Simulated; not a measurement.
A run. Input:

Input:
```yaml
crystal:
  lattice:
    - [3.5487400037, 0.0, 0.0]
    - [-1.7743700018, 3.0732989946, 0.0]
    - [0.0, 0.0, 5.59707]
  atoms:
    - { symbol: Pt, position: [0.0, 0.0, 0.0] }
    - { symbol: S, position: [0.6666666667, 0.3333333333, 0.77966] }
    - { symbol: S, position: [0.3333333333, 0.6666666667, 0.22034] }
kpoints:
  mp_grid: { grid: [9, 9, 5] }
hamiltonian:
  xc: r2scan
  pseudopotentials: { paw: { folder: ./paw }, kind: paw }
scf:
  occupations: { method: gaussian, width: 0.01 }
relax:
  f_tol: 0.01
  max_steps: 60
  cell: { stress_tol: 0.008 }
output: { eigenvalues: true }
```

Output (shortened):

```
Pseudopotential: Pt, paw, valence charge 18
Pseudopotential: S, paw, valence charge 6
Functional definition: r2SCAN
Crystal: 3 atoms, lattice volume = 61.044 Å³
Basis set: ecut = 500 eV, 1557 PW (Γ), exchange–correlation on 108×108×180 points (64 copies of the dense FFT grid, shifted against one another)
Bands: 19, of which v1, the nominal top of the filled ones, is band 15 counted from 1 (14 counted from 0)
Symmetry: 12 space group operations
Space group: P-3m1 (ITA 164), of the structure as read, at distance tolerance 3.9e-5 Å
k-points: 50 of 405
SCF iter   1: F=—  HF=-14351.403068 eV  |F-HF|=—  |Δ(HF+E_count)|=         —  Δρ=6.75e-2  dr2=2.11e0  dr2_τ=2.07e-1  ethr=3.10e-3  ⟨swp⟩=6.7  Hψ=5427  notcnv=0
preconditioner: auto → Resta (q_TF=auto, 2.424 Å⁻¹)
SCF iter   2: F=—  HF=-14351.199502 eV  |F-HF|=—  |Δ(HF+E_count)|=   2.04e-1  Δρ=2.72e-2  dr2=2.02e-1  dr2_τ=1.30e-1  ethr=3.10e-3  ⟨swp⟩=3.3  Hψ=2196  notcnv=0
SCF iter   3: F=—  HF=-14351.217633 eV  |F-HF|=—  |Δ(HF+E_count)|=   1.81e-2  Δρ=1.59e-2  dr2=6.00e-2  dr2_τ=4.04e-3  ethr=6.72e-4  ⟨swp⟩=2.0  Hψ=1206  notcnv=0
SCF iter   4: F=—  HF=-14351.230759 eV  |F-HF|=—  |Δ(HF+E_count)|=   1.31e-2  Δρ=1.36e-3  dr2=1.14e-3  dr2_τ=6.78e-5  ethr=2.00e-4  ⟨swp⟩=3.0  Hψ=1618  notcnv=0
SCF iter   5: F=—  HF=-14351.231168 eV  |F-HF|=—  |Δ(HF+E_count)|=   4.09e-4  Δρ=3.32e-4  dr2=1.44e-4  dr2_τ=1.40e-5  ethr=3.81e-6  ⟨swp⟩=2.0  Hψ=1666  notcnv=0
SCF iter   6: F=—  HF=-14351.231174 eV  |F-HF|=—  |Δ(HF+E_count)|=   6.26e-6  Δρ=1.30e-4  dr2=1.96e-5  dr2_τ=9.60e-7  ethr=4.81e-7  ⟨swp⟩=2.5  Hψ=1322  notcnv=0
SCF iter   7: F=—  HF=-14351.231176 eV  |F-HF|=—  |Δ(HF+E_count)|=   1.76e-6  Δρ=2.43e-5  dr2=5.60e-7  dr2_τ=3.84e-8  ethr=6.53e-8  ⟨swp⟩=2.0  Hψ=1314  notcnv=0
SCF iter   8: F=-14351.231176 eV  HF=-14351.231176 eV  |F-HF|=1.14e-8  |Δ(HF+E_count)|=   1.84e-9  Δρ=6.51e-6  dr2=3.65e-8  dr2_τ=2.37e-9  ethr=3.33e-10  ⟨swp⟩=6.3  Hψ=4775  notcnv=0
SCF 1 converged in 8 iterations: F = -14351.231176 eV  dr2 = 3.65e-8
relax step   1: F+E_penalty+E_count = -14351.23117552 eV  Δ(F+E_penalty+E_count) = +0.000e0 eV  max|allowed force component| = 1.718e-3 eV/Å  Δτ_max = 0.0000 Å  P = -0.003 GPa  Ω = 61.044 Å³  (8 SCF iters, dr2 threshold 1.00e-7 eV, accepted)
Crystal: 3 atoms, lattice volume = 61.084 Å³
Basis set: ecut = 500 eV, 1581 PW (Γ), exchange–correlation on 108×108×180 points (64 copies of the dense FFT grid, shifted against one another)
iter 1 solved again at ethr=1.03e-8 eV; its pass at ethr=3.10e-3 eV (dr2=3.08e-6 eV) is discarded
SCF iter   1: F=—  HF=-14351.231143 eV  |F-HF|=—  |Δ(HF+E_count)|=         —  Δρ=8.27e-5  dr2=1.79e-6  dr2_τ=3.28e-5  ethr=1.03e-8  ⟨swp⟩=3.0  Hψ=6343  notcnv=0
preconditioner: auto → Resta (q_TF=auto, 2.423 Å⁻¹)
SCF iter   2: F=—  HF=-14351.231175 eV  |F-HF|=—  |Δ(HF+E_count)|=   3.23e-5  Δρ=5.33e-5  dr2=6.58e-7  dr2_τ=6.84e-8  ethr=5.96e-9  ⟨swp⟩=2.0  Hψ=1785  notcnv=0
SCF iter   3: F=—  HF=-14351.231175 eV  |F-HF|=—  |Δ(HF+E_count)|=   3.58e-7  Δρ=1.10e-5  dr2=4.10e-8  dr2_τ=1.24e-8  ethr=2.19e-9  ⟨swp⟩=2.4  Hψ=1385  notcnv=0
SCF iter   4: F=—  HF=-14351.231175 eV  |F-HF|=—  |Δ(HF+E_count)|=   3.16e-8  Δρ=3.79e-6  dr2=9.05e-9  dr2_τ=2.26e-9  ethr=1.37e-10  ⟨swp⟩=2.1  Hψ=1461  notcnv=0
SCF iter   5: F=—  HF=-14351.231175 eV  |F-HF|=—  |Δ(HF+E_count)|=  8.91e-10  Δρ=1.89e-6  dr2=2.37e-9  dr2_τ=1.41e-10  ethr=3.02e-11  ⟨swp⟩=2.6  Hψ=1524  notcnv=0
SCF iter   6: F=-14351.231175 eV  HF=-14351.231175 eV  |F-HF|=3.27e-11  |Δ(HF+E_count)|=  7.02e-10  Δρ=5.21e-7  dr2=1.64e-10  dr2_τ=5.33e-12  ethr=3.23e-12  ⟨swp⟩=5.0  Hψ=3688  notcnv=0
SCF 2 converged in 6 iterations: F = -14351.231175 eV  dr2 = 1.64e-10
relax step   2: F+E_penalty+E_count = -14351.23117518 eV  Δ(F+E_penalty+E_count) = +3.372e-7 eV  max|allowed force component| = 1.012e-3 eV/Å  Δτ_max = 0.0010 Å  P = +0.007 GPa  Ω = 61.084 Å³  energy of the carried Pulay correction = -7.947e-6 eV  (6 SCF …
Crystal: 3 atoms, lattice volume = 61.186 Å³
iter 1 solved again at ethr=5.55e-8 eV; its pass at ethr=3.10e-3 eV (dr2=1.67e-5 eV) is discarded
SCF iter   1: F=—  HF=-14351.230928 eV  |F-HF|=—  |Δ(HF+E_count)|=         —  Δρ=2.00e-4  dr2=1.02e-5  dr2_τ=2.31e-4  ethr=5.55e-8  ⟨swp⟩=3.0  Hψ=6430  notcnv=0
preconditioner: auto → Resta (q_TF=auto, 2.423 Å⁻¹)
SCF iter   2: F=—  HF=-14351.231158 eV  |F-HF|=—  |Δ(HF+E_count)|=   2.30e-4  Δρ=1.25e-4  dr2=3.42e-6  dr2_τ=4.27e-7  ethr=3.41e-8  ⟨swp⟩=2.0  Hψ=1902  notcnv=0
SCF iter   3: F=—  HF=-14351.231165 eV  |F-HF|=—  |Δ(HF+E_count)|=   6.79e-6  Δρ=3.31e-5  dr2=2.88e-7  dr2_τ=5.76e-8  ethr=1.14e-8  ⟨swp⟩=2.7  Hψ=1515  notcnv=0
SCF iter   4: F=—  HF=-14351.231165 eV  |F-HF|=—  |Δ(HF+E_count)|=   1.20e-7  Δρ=6.18e-6  dr2=2.10e-8  dr2_τ=7.99e-10  ethr=9.59e-10  ⟨swp⟩=2.3  Hψ=1495  notcnv=0
SCF iter   5: F=—  HF=-14351.231165 eV  |F-HF|=—  |Δ(HF+E_count)|=   1.19e-8  Δρ=3.64e-6  dr2=8.01e-9  dr2_τ=1.53e-9  ethr=7.02e-11  ⟨swp⟩=2.1  Hψ=1357  notcnv=0
SCF iter   6: F=-14351.231165 eV  HF=-14351.231165 eV  |F-HF|=1.09e-10  |Δ(HF+E_count)|=  4.87e-10  Δρ=1.46e-6  dr2=1.26e-9  dr2_τ=6.24e-11  ethr=6.62e-12  ⟨swp⟩=3.4  Hψ=4125  notcnv=0
SCF 3 converged in 6 iterations: F = -14351.231165 eV  dr2 = 1.26e-9
relax step   3: F+E_penalty+E_count = -14351.23116471 eV  Δ(F+E_penalty+E_count) = +1.047e-5 eV  max|allowed force component| = 3.361e-4 eV/Å  Δτ_max = 0.0020 Å  P = +0.012 GPa  Ω = 61.186 Å³  energy of the carried Pulay correction = -2.768e-5 eV  (6 SCF …
Crystal: 3 atoms, lattice volume = 61.215 Å³
iter 1 solved again at ethr=2.21e-9 eV; its pass at ethr=3.10e-3 eV (dr2=6.63e-7 eV) is discarded
SCF iter   1: F=—  HF=-14351.231150 eV  |F-HF|=—  |Δ(HF+E_count)|=         —  Δρ=4.59e-5  dr2=6.77e-7  dr2_τ=8.76e-6  ethr=2.21e-9  ⟨swp⟩=3.0  Hψ=6202  notcnv=0
preconditioner: auto → Resta (q_TF=auto, 2.423 Å⁻¹)
SCF iter   2: F=—  HF=-14351.231159 eV  |F-HF|=—  |Δ(HF+E_count)|=   9.23e-6  Δρ=2.96e-5  dr2=2.31e-7  dr2_τ=2.51e-8  ethr=2.21e-9  ⟨swp⟩=2.0  Hψ=1650  notcnv=0
SCF iter   3: F=—  HF=-14351.231159 eV  |F-HF|=—  |Δ(HF+E_count)|=   7.86e-8  Δρ=5.58e-6  dr2=1.32e-8  dr2_τ=4.66e-9  ethr=7.71e-10  ⟨swp⟩=2.9  Hψ=1667  notcnv=0
SCF iter   4: F=—  HF=-14351.231159 eV  |F-HF|=—  |Δ(HF+E_count)|=   6.81e-9  Δρ=2.27e-6  dr2=3.79e-9  dr2_τ=1.33e-10  ethr=4.40e-11  ⟨swp⟩=2.4  Hψ=1491  notcnv=0
SCF iter   5: F=—  HF=-14351.231159 eV  |F-HF|=—  |Δ(HF+E_count)|=  5.57e-10  Δρ=1.36e-6  dr2=1.23e-9  dr2_τ=2.50e-10  ethr=1.26e-11  ⟨swp⟩=2.4  Hψ=1382  notcnv=0
SCF iter   6: F=-14351.231159 eV  HF=-14351.231159 eV  |F-HF|=1.82e-12  |Δ(HF+E_count)|=  3.64e-11  Δρ=2.82e-7  dr2=7.89e-11  dr2_τ=3.54e-12  ethr=2.69e-12  ⟨swp⟩=5.0  Hψ=3615  notcnv=0
SCF 4 converged in 6 iterations: F = -14351.231159 eV  dr2 = 7.89e-11
relax step   4: F+E_penalty+E_count = -14351.23115943 eV  Δ(F+E_penalty+E_count) = +5.287e-6 eV  max|allowed force component| = 4.029e-4 eV/Å  Δτ_max = 0.0005 Å  P = -0.005 GPa  Ω = 61.215 Å³  energy of the carried Pulay correction = -3.345e-5 eV  (6 SCF …
Crystal: 3 atoms, lattice volume = 61.215 Å³
iter 1 solved again at ethr=8.45e-7 eV; its pass at ethr=3.10e-3 eV (dr2=2.54e-4 eV) is discarded
SCF iter   1: F=—  HF=-14351.231105 eV  |F-HF|=—  |Δ(HF+E_count)|=         —  Δρ=1.04e-4  dr2=1.17e-7  dr2_τ=1.81e-8  ethr=8.45e-7  ⟨swp⟩=3.0  Hψ=8313  notcnv=0
preconditioner: auto → Resta (q_TF=auto, 2.423 Å⁻¹)
SCF iter   2: F=—  HF=-14351.231181 eV  |F-HF|=—  |Δ(HF+E_count)|=   7.57e-5  Δρ=5.23e-5  dr2=2.99e-8  dr2_τ=7.05e-7  ethr=3.89e-10  ⟨swp⟩=3.2  Hψ=2085  notcnv=0
SCF iter   3: F=—  HF=-14351.231191 eV  |F-HF|=—  |Δ(HF+E_count)|=   9.95e-6  Δρ=2.02e-6  dr2=1.30e-9  dr2_τ=8.20e-10  ethr=9.98e-11  ⟨swp⟩=2.0  Hψ=1500  notcnv=0
SCF iter   4: F=—  HF=-14351.231191 eV  |F-HF|=—  |Δ(HF+E_count)|=   7.54e-9  Δρ=5.39e-7  dr2=1.73e-10  dr2_τ=2.70e-11  ethr=4.32e-12  ⟨swp⟩=2.2  Hψ=1443  notcnv=0
SCF iter   5: F=—  HF=-14351.231191 eV  |F-HF|=—  |Δ(HF+E_count)|=  1.24e-10  Δρ=3.44e-7  dr2=5.58e-11  dr2_τ=4.79e-12  ethr=5.76e-13 (applied; sched 1.00e-12)  ⟨swp⟩=2.2  Hψ=1434  notcnv=0
SCF iter   6: F=—  HF=-14351.231191 eV  |F-HF|=—  |Δ(HF+E_count)|=  3.46e-11  Δρ=4.55e-8  dr2=1.64e-12  dr2_τ=6.80e-14  ethr=1.86e-13 (applied; sched 1.00e-12)  ⟨swp⟩=2.0  Hψ=1500  notcnv=0
SCF iter   7: F=-14351.231191 eV  HF=-14351.231191 eV  |F-HF|=1.82e-12  |Δ(HF+E_count)|=  1.82e-12  Δρ=1.36e-8  dr2=1.28e-13  dr2_τ=1.65e-14  ethr=1.00e-12  ⟨swp⟩=6.0  Hψ=4110  notcnv=0
SCF 5 converged in 7 iterations: F = -14351.231191 eV  dr2 = 1.28e-13
relax step   5: F+E_penalty+E_count = -14351.23119109 eV  Δ(F+E_penalty+E_count) = -3.166e-5 eV  max|allowed force component| = 3.975e-4 eV/Å  Δτ_max = 0.0000 Å  P = -0.004 GPa  Ω = 61.215 Å³  stress off target by 7.27e-3 GPa  SCF on the basis re-selected at …
basis re-selected at this cell: Δ(F+E_penalty+E_count) = -3.166e-5 eV, ΔP = +0.000 GPa vs the last step
the relaxation is at rest under the 12 symmetry operations that the run kept from its start: a minimum is not shown …
SCF converged after 7 iterations
Free energy (F): -14351.231191 eV
Harris-Foulkes:  -14351.231191 eV  (|F-HF|=1.82e-12)
Internal energy: -14351.231191 eV  (E = F + TS)
E sigma→0 (E₀):  -14351.231191 eV
Fermi energy:    9.262714 eV
--- Per-component energies (eV) ---
  E_band       = -392.067557
  E_kinetic    = 805.236630
  E_local      = -3492.594324  (includes V_loc(G=0)·N_el)
  E_nonlocal   = 272.537831
  E_hartree    = 1411.145857
  E_xc         = -387.737732
  E_vxc        = -477.560348  (∫ρ·V_xc dr)
  E_paw        = -10743.206463  (= ΣΔE_a)
  E_vpaw       = -350.449982  (= ΣTr[D̂ρ^β])
  E_aug_tail   = 0.000772  (compensation charges beyond the density's cutoff)
  E_vtau       = 28.470163  (kinetic-family band-sum trace: ∫τ·v_τ [+ j·A + Jᵃ·Aᵃ] dr)
  E_ewald      = -2216.162613
  E_core_change = -0.451150  (= ΣΔE_core)
  E_smearing   =  0.000000  (= −TS)
  E_closure    = 0.000000  (closes the sum)
  Σ components = -14351.231191   (vs F -14351.231191, Δ=0.00e0)
  [band-id]    e_kinetic+e_local+e_nonlocal+2·e_hartree+e_vxc+e_vpaw+e_augmentation_tail+e_vtau = -392.067543   (vs E_band -392.067557, Δ=1.40e-5)
--- Forces (eV/Å), atoms counted from 1 ---
  atom   1  Pt     0.00000000     0.00000000     0.00000000
  atom   2  S      0.00000000     0.00000000    -0.00039745
  atom   3  S      0.00000000     0.00000000     0.00039745
  max |Σ_I F_I| component: 2.31e-18 eV/Å
--- Stress (GPa, compression-positive) ---
       -0.007270       0.000000       0.000000
        0.000000      -0.007270       0.000000
        0.000000       0.000000       0.001272
  P = ⅓ Tr σ = -0.0044 GPa (-0.044 kbar)
--- Band table (eV; the first three rows and the last of 50) ---
  k-point 0: bands = ["-92.6201", "-46.1486", "-46.1486", "-46.0558", "-6.6317", "-4.0684", "2.2589", "2.3255", "2.3255", "5.0607", "5.0607", "6.9541", "7.8757", "7.8757", "8.3907", "11.4586", "11.4586", "14.5352", "14.6952"]
  k-point 1: bands = ["-92.6201", "-46.1486", "-46.1486", "-46.0558", "-6.5851", "-4.1827", "2.3283", "2.3283", "2.4949", "5.0583", "5.0583", "6.8878", "7.8453", "7.8453", "8.0932", "11.5317", "11.5317", "14.5472", "15.2626"]
  k-point 2: bands = ["-92.6201", "-46.1486", "-46.1486", "-46.0558", "-6.5020", "-4.3692", "2.3328", "2.3328", "2.9210", "5.0545", "5.0545", "6.6757", "7.7055", "7.7975", "7.7975", "11.6520", "11.6520", "14.7612", "16.1206"]
  k-point 49: bands = ["-92.6195", "-46.1654", "-46.1654", "-46.0522", "-4.5595", "-4.5595", "2.5935", "2.7023", "2.7023", "4.5649", "4.5649", "5.4572", "5.5746", "7.1771", "7.1771", "10.8209", "10.8209", "15.9111", "17.2693"]
--- Relaxed structure (4 steps of the walk, 4 accepted, 1 SCFs on fresh bases) ---
  F+E_penalty+E_count = -14351.23119109 eV   max|allowed force component| = 3.975e-4 eV/Å   (the final SCF, on the basis selected at the relaxed cell)
  cell:  # Å, volume = 61.2152 Å³
    - [3.548196106287398, -2.886304549371836e-11, -1.9472617078267854e-19]
    - [-1.7740980531187027, 3.072827965668348, 3.8945234155436705e-19]
    - [-3.0712196654481686e-19, 5.31950850166063e-19, 5.61452568704118]
  atoms:
    - { symbol: Pt, position: [0.0, 0.0, 0.0] }
    - { symbol: S, position: [0.6666666666666666, 0.33333333333333337, 0.7802877305068402] }
    - { symbol: S, position: [0.3333333333333333, 0.6666666666666667, 0.21971226949316017] }
```

Cost: roughly 50 core-seconds on shared cores.

The cell was relaxed with r²SCAN under the symmetry of its start. The run is not spin-polarised. A crystal of weakly bound layers computed without a dispersion correction: the cell and the soft elastic constants depend strongly on that. Spin–orbit coupling is left out wherever it is not named.

Potentials: the earlier of the program's two PAW sets. The files were generated under PBE; for other functionals the program regenerates the frozen cores, and for LDA and PBEsol the local potential too.

The program is a plane-wave DFT code.
